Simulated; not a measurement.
Mo₂N:
```xyz
3
Lattice="1.4370 0.8296 4.9256 -1.4370 0.8296 4.9256 0.0000 -1.6593 4.9256" Properties=species:S:1:pos:R:3 pbc="T T T"
Mo     0.0000     0.0000     3.5942
Mo     0.0000     0.0000    11.1826
N      0.0000     0.0000     0.0000
```

Relaxed with PBEsol. Special points in fractions of this cell's reciprocal vectors: Γ (0.000, 0.000, 0.000); T (0.500, 0.500, 0.500); H2 (0.814, 0.186, 0.500); H0 (0.500, -0.186, 0.186); L (0.500, 0.000, 0.000); S0 (0.343, -0.343, 0.000); S2 (0.657, 0.000, 0.343); F (0.500, 0.000, 0.500).

Task: List the band energies nearest the Fermi level at these points for PBEsol in a plane-wave PAW code.

Result: In eV from the Fermi level; about four levels below and three above (degenerate sets whole), none deeper than 8.9 eV; points with the same levels are listed once.

```json
[
 {"k": "Γ", "below": "-1.77 -1.55 -1.55 -0.31", "above": "0.47 0.47 1.04 1.04"},
 {"k": "T", "below": "-1.51 -1.51 -0.39 -0.39", "above": "0.44 1.09 1.09"},
 {"k": "H2", "below": "-3.15 -2.75 -2.15 -0.45", "above": "0.46 2.19 2.19"},
 {"k": "L", "below": "-3.03 -1.29 -1.03 -0.43", "above": "2.84 2.95 3.02"},
 {"k": "S0", "below": "-3.26 -2.58 -2.25 -0.52", "above": "0.49 2.13 2.18"},
 {"k": "F", "below": "-5.80 -5.01 -2.76 -0.79", "above": "0.26 1.58 2.19"}
]
```

Space group R-3m. The first step of the workflow began from a Materials Project structure, measured or hypothetical; the Crystallography Open Database copy checked does not list it. COD files the formula under space group No. 141, so this cell is another polymorph or a model. Whether it is the stable phase at ambient conditions was not checked. The cell was relaxed with PBEsol under the symmetry of its start; of distortions, only those at the zone centre were tested. No spin polarisation was allowed. With an odd number of electrons in the cell and no spin polarisation, the count alone makes it a metal. Spin–orbit coupling is left out wherever it is not named.

Potentials: the earlier of the program's two PAW sets. The files were generated under PBE; for other functionals the program regenerates the frozen cores, and for LDA and PBEsol the local potential too.
